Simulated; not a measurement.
Input:

Input:
```yaml
crystal:
  lattice:
    - [2.938619286, 0.0, 0.0]
    - [0.0, 2.938619286, 0.0]
    - [0.0, 0.0, 2.938619286]
  atoms:
    - { symbol: Ti, position: [0.0, 0.0, 0.0] }
    - { symbol: Co, position: [0.5, 0.5, 0.5] }
kpoints:
  mp_grid: { grid: [14, 14, 14] }
  band_path:
    path:
      - [[0.0, 0.0, 0.0], [0.0, 0.5, 0.0], [0.5, 0.5, 0.0], [0.0, 0.0, 0.0], [0.5, 0.5, 0.5], [0.0, 0.5, 0.0]]  # Γ-X-M-Γ-R-X
      - [[0.5, 0.5, 0.5], [0.5, 0.5, 0.0]]  # R-M
    npoints: 18
basis: { xc_grid: 2 }
hamiltonian:
  xc: pbesol
  pseudopotentials: { kind: paw }
magnetization: { spin_polarized: true }
scf:
  n_extra_bands: 8
  convergence: { dr2_threshold: 0.0000000001 }
  occupations: { method: gaussian, width: 0.1 }
checkpoint: { write: metal.run }
output:
  forces: true
  stress: true
  eigenvalues: true
  cutoff_correction: 700 eV
  dos:
    e_range: [-15.0, 12.0]
    de: 0.05
    nscf_kmesh: { grid: [21, 21, 21] }
    projected: { site_lists: { cell: [Co, Ti] } }
```

Output (shortened):

```
Pseudopotential: Ti, paw, valence charge 12
Pseudopotential: Co, paw, valence charge 17
Functional definition: PBEsol
Crystal: 2 atoms, lattice volume = 25.376 Å³
Basis set: ecut = 420 eV, 485 PW (Γ), exchange–correlation on 40×40×40 points (8 copies of the dense FFT grid, shifted against one another)
Bands: 23, of which v1, the nominal top of the filled ones, is band 15 counted from 1 (14 counted from 0)
Symmetry: 48 space group operations
Space group: Pm-3m (ITA 221), of the structure as read, at distance tolerance 2.9e-5 Å
k-points: 120 of 2744
SCF iter   1: F=—  HF=-7567.873406 eV  |F-HF|=—  |Δ(HF+E_count)|=         —  Δρ=1.00e-1 (↑3.78e-2 ↓1.00e-1)  dr2=2.70e0  dr2_m=3.32e-1  M=0.899 μB ∫|m|=1.019 μB  β_m=0.30  ethr=3.10e-3  ⟨swp⟩=4.2  Hψ=20658  notcnv=0  defer=4
Mixer restart at iter 1: flushing history
preconditioner: auto → none
SCF iter   2: F=—  HF=-7566.866230 eV  |F-HF|=—  |Δ(HF+E_count)|=    1.01e0  Δρ=3.72e-2 (↑3.72e-2 ↓3.68e-2)  dr2=8.52e-1  dr2_m=1.47e-1  M=0.864 μB ∫|m|=0.994 μB  β_m=0.36  ethr=3.10e-3  ⟨swp⟩=2.0  Hψ=10258  notcnv=0  defer=553
SCF iter   3: F=—  HF=-7567.350218 eV  |F-HF|=—  |Δ(HF+E_count)|=   4.84e-1  Δρ=3.21e-2 (↑1.06e-2 ↓3.21e-2)  dr2=1.35e-1  dr2_m=8.58e-2  M=0.872 μB ∫|m|=1.036 μB  β_m=0.37  ethr=2.94e-3  ⟨swp⟩=2.4  Hψ=8925  notcnv=0  defer=561
SCF iter   4: F=—  HF=-7567.429959 eV  |F-HF|=—  |Δ(HF+E_count)|=   7.97e-2  Δρ=1.58e-2 (↑1.58e-2 ↓9.41e-3)  dr2=1.14e-1  dr2_m=6.79e-3  M=0.828 μB ∫|m|=0.968 μB  β_m=0.44  ethr=4.65e-4  ⟨swp⟩=2.0  Hψ=8337  notcnv=0  defer=561
SCF iter   5: F=—  HF=-7567.597743 eV  |F-HF|=—  |Δ(HF+E_count)|=   1.68e-1  Δρ=1.73e-2 (↑1.08e-2 ↓1.73e-2)  dr2=1.65e-1  dr2_m=2.84e-3  M=0.775 μB ∫|m|=0.907 μB  β_m=0.72  ethr=3.93e-4  ⟨swp⟩=2.0  Hψ=7172  notcnv=0  defer=561
SCF iter   6: F=—  HF=-7567.693768 eV  |F-HF|=—  |Δ(HF+E_count)|=   9.60e-2  Δρ=1.54e-2 (↑4.70e-3 ↓1.54e-2)  dr2=8.83e-2  dr2_m=7.55e-3  M=0.702 μB ∫|m|=0.828 μB  β_m=0.39  ethr=3.93e-4  ⟨swp⟩=2.1  Hψ=7880  notcnv=0  defer=561
SCF iter   7: F=—  HF=-7567.700747 eV  |F-HF|=—  |Δ(HF+E_count)|=   6.98e-3  Δρ=1.69e-3 (↑1.30e-3 ↓1.69e-3)  dr2=5.16e-4  dr2_m=2.98e-4  M=0.707 μB ∫|m|=0.824 μB  β_m=0.56  ethr=3.05e-4  ⟨swp⟩=2.0  Hψ=8028  notcnv=0  defer=567
SCF iter   8: F=—  HF=-7567.716854 eV  |F-HF|=—  |Δ(HF+E_count)|=   1.61e-2  Δρ=6.95e-4 (↑6.95e-4 ↓4.01e-4)  dr2=1.90e-5  dr2_m=6.01e-5  M=0.663 μB ∫|m|=0.774 μB  β_m=0.67  ethr=1.78e-6  ⟨swp⟩=2.4  Hψ=10427  notcnv=0  defer=567
SCF iter  19: F=-7567.717150 eV  HF=-7567.717150 eV  |F-HF|=7.28e-12  |Δ(HF+E_count)|=    0.00e0  Δρ=1.20e-7 (↑6.48e-8 ↓1.20e-7)  dr2=7.71e-12  dr2_m=1.96e-13  M=0.646 μB ∫|m|=0.751 μB  ethr=1.00e-12  ⟨swp⟩=7.1  Hψ=21477  notcnv=0
SCF 1 converged in 19 iterations: F = -7567.717150 eV  dr2 = 7.71e-12
NSCF: frozen V_eff on 110 k-points
NSCF: frozen V_eff on 286 k-points
SCF converged after 19 iterations
Magnetization: 0.6458 μB (14.8229 up, 14.1771 down)
Absolute magnetization: 0.7570 μB (∫|ρ↑−ρ↓|, with the PAW one-centre terms)
Spin contamination: 0.0324 ħ² per cell (⟨S²⟩ above its minimum at these occupations)
Per-site moments (μB) at R_I (Å): [(-0.0046431487582078166, 1.0497790684123418), (0.6844746098376688, 1.0497790684123418)]
Free energy (F): -7567.717150 eV
Harris-Foulkes:  -7567.717150 eV  (|F-HF|=7.28e-12)
Internal energy: -7567.705347 eV  (E = F + TS)
E sigma→0 (E₀):  -7567.711249 eV
Entropy (-TS):   -0.011803 eV (-5.901 meV/atom)
Estimated correction to a cutoff of 700 eV: -0.004461 eV
Fermi energy:    17.478464 eV
--- Per-component energies (eV) ---
  E_band       = -379.014736
  E_kinetic    = 732.119056
  E_local      = -3792.786008  (includes V_loc(G=0)·N_el)
  E_nonlocal   = 463.098667
  E_hartree    = 1603.374819
  E_xc         = -256.486982
  E_vxc        = -328.728050  (∫ρ·V_xc dr)
  E_paw        = -2505.681869  (= ΣΔE_a)
  E_vpaw       = -659.468378  (= ΣTr[D̂ρ^β])
  E_aug_tail   = 0.000181  (compensation charges beyond the density's cutoff)
  E_ewald      = -3811.671015
  E_core_change = 0.327804  (= ΣΔE_core)
  E_smearing   = -0.011803  (= −TS)
  E_closure    =  0.000000  (closes the sum)
  Σ components = -7567.717150   (vs F -7567.717150, Δ=0.00e0)
  [band-id]    e_kinetic+e_local+e_nonlocal+2·e_hartree+e_vxc+e_vpaw+e_augmentation_tail = -379.014895   (vs E_band -379.014736, Δ=-1.59e-4)
--- Forces (eV/Å), atoms counted from 1 ---
  atom   1  Ti     0.00000000     0.00000000     0.00000000
  atom   2  Co     0.00000000     0.00000000     0.00000000
  max |Σ_I F_I| component: 0.0 eV/Å
--- Stress (GPa, compression-positive) ---
       -0.013201       0.000000       0.000000
        0.000000      -0.013201       0.000000
        0.000000       0.000000      -0.013201
  P = ⅓ Tr σ = -0.0132 GPa (-0.132 kbar)
--- Band table (eV; the first three rows and the last of 240) ---
  k-point 0 ↑: bands = ["-77.7996", "-41.2074", "-41.2074", "-41.2074", "-39.3403", "-15.5358", "-15.5358", "-15.5358", "9.5264", "13.1416", "13.1416", "15.6323", "15.6323", "15.6323", "18.0685", "18.0685", "20.3438", "20.3438", "20.3438", "26.6471", …
  k-point 1 ↑: bands = ["-77.7995", "-41.2096", "-41.2073", "-41.2073", "-39.3375", "-15.5542", "-15.5345", "-15.5345", "9.6324", "13.1864", "13.1921", "15.6245", "15.6245", "15.6506", "18.0169", "18.0894", "20.1905", "20.1905", "20.3208", "26.1518", …
  k-point 2 ↑: bands = ["-77.7992", "-41.2157", "-41.2069", "-41.2069", "-39.3296", "-15.6057", "-15.5310", "-15.5310", "9.9442", "13.3176", "13.3318", "15.6037", "15.6037", "15.7025", "17.8658", "18.1371", "19.8029", "19.8029", "20.2552", "25.0157", …
  k-point 119 ↓: bands = ["-76.9988", "-40.4540", "-40.4540", "-40.4540", "-39.2231", "-15.8056", "-15.8056", "-15.8056", "15.0316", "15.0316", "15.0316", "15.2085", "15.2085", "15.2085", "17.2858", "17.2858", "20.8247", "20.8247", "24.9154", "26.2333", …
```

Cost: around 19 core-seconds (rough) on shared cores.

Symmetry was held in the PBEsol relaxation. The run started spin-polarised, from site moments left out of the input above. The final state is ferromagnetic, chosen from 3 collinear starts compared on coarse meshes (ties went to the first, and starts can fall back to one state), not a proven ground state.

Potentials: the later of the program's two PAW sets.

The program is a plane-wave DFT code.
